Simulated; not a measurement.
NaYS₂ in space group R-3m (No. 166; Na on 3a, Y on 3b, S on 6c) at seven volumes, DFT-r²SCAN with PAW potentials, shape and atoms relaxed at each. One row is withheld.

```csv
V (Å³/atom),P (GPa),gap on the k-mesh (eV)
20.613,5.61,2.50
21.292,3.41,2.57
21.972,?,?
22.651,0.00,2.71
23.331,-1.32,2.76
24.010,-2.45,2.81
24.690,-3.38,2.86
```

### Question
Fit the shown pressures and predict the withheld one.

### Answer
P = (3/2)B₀(x^(7/2) − x^(5/2))[1 + (3/4)(B′ − 4)(x − 1)] with x = (V₀/V)^(2/3). Least squares on the six rows gives V₀ = 22.650 Å³/atom, B₀ = 47.9 GPa, B′ = 4.62. At V = 21.972, x = 1.0205 and P = 1.56 GPa. The run itself gave 1.56 GPa.

### Question
Do the same for the gap.

### Answer
A parabola in y = ln(V/V₀) gives E_g = 2.70 + (2.0)y + (-2)y² eV; at y = -0.0304 that is 2.64 eV. The run gave 2.64 eV.

The first step of the workflow began from a Materials Project structure, measured or hypothetical; the Crystallography Open Database files this formula in space group No. 166, but the cells were not matched. Its standing as an ambient phase is unchecked. The r²SCAN relaxation kept the symmetry of its start; its stability against distortions is not shown here. No spin polarisation was allowed. Spin–orbit coupling is left out wherever it is not named.

Potentials: the later of the program's two PAW sets.
